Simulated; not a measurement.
**Question.** Monolayer ZrGe2P4 (MA2Z4 (octahedral core, outer Z over the far inner Z)-type, P-3m1 in the vacuum cell, 7 atoms) is relaxed with DFT-PBE with PAW potentials. What in-plane lattice and thickness result?

**Answer.** a = 3.712 Å; 9.71 Å between the outermost nuclei.

Electronic character: metallic. Work function: 5.01 eV. Gap with spin–orbit coupling: none. Highest zone-centre frequency: 423 cm^-1. Dynamical stability at Γ: no clearly imaginary mode.

The layer was typed in or built on a layer type; whether it exists free-standing was not checked. The cell was relaxed with PBE under the symmetry of its start. The run is not spin-polarised. As this level gives no gap, phonon frequencies hold no LO–TO term and depend on the k-mesh and smearing (Fermi–Dirac, 0.1 eV here). Spin–orbit coupling is left out wherever it is not named.

Potentials: the later of the program's two PAW sets.
